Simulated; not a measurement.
Input:

Input:
```yaml
crystal:
  lattice:
    - [4.8897092282, 0.0, 0.0]
    - [-2.4448546141, 4.2346124087, 0.0]
    - [0.0, 0.0, 2.6779523886]
  atoms:
    - { symbol: Nb, position: [0.0, 0.0, 0.0] }
    - { symbol: Nb, position: [0.6666666667, 0.3333333333, 0.5] }
    - { symbol: Nb, position: [0.3333333333, 0.6666666667, 0.5] }
kpoints:
  mp_grid: { grid: [10, 10, 15] }
  band_path:
    path:
      - [[0.0, 0.0, 0.0], [0.5, 0.0, 0.0], [0.3333333333, 0.3333333333, 0.0], [0.0, 0.0, 0.0], [0.0, 0.0, 0.5], [0.5, 0.0, 0.5], [0.3333333333, 0.3333333333, 0.5], [0.0, 0.0, 0.5]]  # Γ-M-K-Γ-A-L-H-A
      - [[0.5, 0.0, 0.5], [0.5, 0.0, 0.0]]  # L-M
      - [[0.3333333333, 0.3333333333, 0.5], [0.3333333333, 0.3333333333, 0.0]]  # H-K
    npoints: 12
basis: { xc_grid: 2 }
hamiltonian:
  xc: pbe
  pseudopotentials: { paw: { folder: ./paw }, kind: paw }
scf:
  n_extra_bands: 8
  convergence: { dr2_threshold: 0.0000000001 }
  occupations: { method: gaussian, width: 0.1 }
checkpoint: { write: metal.run }
output:
  forces: true
  stress: true
  eigenvalues: true
  cutoff_correction: 700 eV
  dos:
    e_range: [-15.0, 12.0]
    de: 0.05
    nscf_kmesh: { grid: [15, 15, 23] }
    projected: { site_lists: { cell: [Nb] } }
```

Output (shortened):

```
Pseudopotential: Nb, paw, valence charge 13
Functional definition: PBE
Crystal: 3 atoms, lattice volume = 55.450 Å³
Basis set: ecut = 420 eV, 1083 PW (Γ), exchange–correlation on 72×72×36 points (8 copies of the dense FFT grid, shifted against one another)
Bands: 28, of which v1, the nominal top of the filled ones, is band 20 counted from 1 (19 counted from 0)
Symmetry: 24 space group operations
Space group: P6/mmm (ITA 191), of the structure as read, at distance tolerance 3.8e-5 Å
k-points: 112 of 1500
SCF iter   1: F=—  HF=-13657.723194 eV  |F-HF|=—  |Δ(HF+E_count)|=         —  Δρ=7.79e-2  dr2=3.76e0  ethr=3.10e-3  ⟨swp⟩=5.2  Hψ=11412  notcnv=0
preconditioner: auto → Kerker (q_TF=auto, 2.573 Å⁻¹)
SCF iter   2: F=—  HF=-13656.769647 eV  |F-HF|=—  |Δ(HF+E_count)|=   9.54e-1  Δρ=4.64e-2  dr2=1.26e0  ethr=3.10e-3  ⟨swp⟩=2.9  Hψ=6392  notcnv=0  defer=289
SCF iter   3: F=—  HF=-13656.354373 eV  |F-HF|=—  |Δ(HF+E_count)|=   4.15e-1  Δρ=5.80e-3  dr2=9.67e-3  ethr=3.10e-3  ⟨swp⟩=2.9  Hψ=5624  notcnv=0  defer=289
SCF iter   4: F=—  HF=-13656.355858 eV  |F-HF|=—  |Δ(HF+E_count)|=   1.49e-3  Δρ=8.51e-4  dr2=3.39e-4  ethr=2.48e-5  ⟨swp⟩=2.1  Hψ=5198  notcnv=0  defer=279
SCF iter   5: F=—  HF=-13656.355876 eV  |F-HF|=—  |Δ(HF+E_count)|=   1.81e-5  Δρ=1.57e-4  dr2=7.75e-6  ethr=8.68e-7  ⟨swp⟩=2.8  Hψ=4656  notcnv=0  defer=279
SCF iter   6: F=—  HF=-13656.355920 eV  |F-HF|=—  |Δ(HF+E_count)|=   4.43e-5  Δρ=2.54e-5  dr2=2.77e-7  ethr=1.99e-8  ⟨swp⟩=2.5  Hψ=4526  notcnv=0  defer=279
SCF iter   7: F=—  HF=-13656.355920 eV  |F-HF|=—  |Δ(HF+E_count)|=   2.30e-7  Δρ=4.68e-6  dr2=1.09e-8  ethr=7.09e-10  ⟨swp⟩=1.2  Hψ=3209  notcnv=0  defer=279
SCF iter   8: F=—  HF=-13656.355920 eV  |F-HF|=—  |Δ(HF+E_count)|=  3.86e-10  Δρ=8.25e-7  dr2=3.11e-10  ethr=2.80e-11  ⟨swp⟩=2.6  Hψ=4479  notcnv=0  defer=279
SCF iter   9: F=-13656.355920 eV  HF=-13656.355920 eV  |F-HF|=1.82e-12  |Δ(HF+E_count)|=  2.73e-11  Δρ=1.51e-7  dr2=8.94e-12  ethr=1.00e-12  ⟨swp⟩=8.7  Hψ=11604  notcnv=0
SCF 1 converged in 9 iterations: F = -13656.355920 eV  dr2 = 8.94e-12
NSCF: frozen V_eff on 111 k-points
NSCF: frozen V_eff on 324 k-points
SCF converged after 9 iterations
Free energy (F): -13656.355920 eV
Harris-Foulkes:  -13656.355920 eV  (|F-HF|=1.82e-12)
Internal energy: -13656.341075 eV  (E = F + TS)
E sigma→0 (E₀):  -13656.348498 eV
Entropy (-TS):   -0.014844 eV (-4.948 meV/atom)
Estimated correction to a cutoff of 700 eV: -0.001438 eV
Fermi energy:    17.472687 eV
--- Per-component energies (eV) ---
  E_band       = -223.622124
  E_kinetic    = 1118.899232
  E_local      = -2007.777026  (includes V_loc(G=0)·N_el)
  E_nonlocal   = 285.328951
  E_hartree    = 667.515748
  E_xc         = -496.857697
  E_vxc        = -601.521417  (∫ρ·V_xc dr)
  E_paw        = -9246.784301  (= ΣΔE_a)
  E_vpaw       = -353.583504  (= ΣTr[D̂ρ^β])
  E_aug_tail   = 0.000122  (compensation charges beyond the density's cutoff)
  E_ewald      = -3976.666106
  E_smearing   = -0.014844  (= −TS)
  E_closure    = 0.000000  (closes the sum)
  Σ components = -13656.355920   (vs F -13656.355920, Δ=0.00e0)
  [band-id]    e_kinetic+e_local+e_nonlocal+2·e_hartree+e_vxc+e_vpaw+e_augmentation_tail = -223.622145   (vs E_band -223.622124, Δ=-2.11e-5)
--- Forces (eV/Å), atoms counted from 1 ---
  atom   1  Nb     0.00000000     0.00000000     0.00000000
  atom   2  Nb     0.00000000     0.00000000     0.00000000
  atom   3  Nb     0.00000000     0.00000000     0.00000000
  max |Σ_I F_I| component: 9.25e-18 eV/Å
--- Stress (GPa, compression-positive) ---
       -0.000442       0.000000       0.000000
        0.000000      -0.000442       0.000000
        0.000000       0.000000       0.000416
  P = ⅓ Tr σ = -0.0002 GPa (-0.002 kbar)
--- Band table (eV; the first three rows and the last of 112) ---
  k-point 0: bands = ["-37.1686", "-36.9839", "-36.9386", "-13.4993", "-13.4993", "-13.2907", "-13.2907", "-12.6067", "-12.6067", "-12.3905", "-12.2014", "-12.1884", "11.4382", "14.1871", "15.8427", "16.2690", "16.2690", "16.2710", "16.2710", "16.4401", …
  k-point 1: bands = ["-37.1581", "-36.9763", "-36.9298", "-13.4900", "-13.4900", "-13.2769", "-13.2769", "-12.6051", "-12.6051", "-12.4629", "-12.2774", "-12.2587", "11.5734", "14.3896", "16.0961", "16.1860", "16.1860", "16.2166", "16.2166", "16.6384", …
  k-point 2: bands = ["-37.1283", "-36.9547", "-36.9049", "-13.4635", "-13.4635", "-13.2371", "-13.2371", "-12.6642", "-12.6011", "-12.6011", "-12.4889", "-12.4546", "11.9546", "14.9571", "15.9220", "15.9220", "16.0558", "16.0558", "16.8359", "17.2345", …
  k-point 111: bands = ["-36.8338", "-36.8179", "-36.8111", "-13.9176", "-13.8439", "-13.8019", "-13.2516", "-13.0190", "-12.9180", "-12.8660", "-12.8475", "-12.5462", "13.5170", "14.8215", "15.1677", "15.3771", "15.6230", "16.2882", "17.2783", "17.7574", …
```

Cost: very roughly 25 core-seconds on shared cores.

The start of the workflow was typed in or built on a structure type; neither database checked (COD, Materials Project) lists it. It is not the phase usual at ambient conditions (space group No. 229). Symmetry was held in the PBE relaxation; its stability against distortions is not shown here. No spin polarisation was allowed. Spin–orbit coupling is left out wherever it is not named.

Potentials: the earlier of the program's two PAW sets.

The program is a plane-wave DFT code.
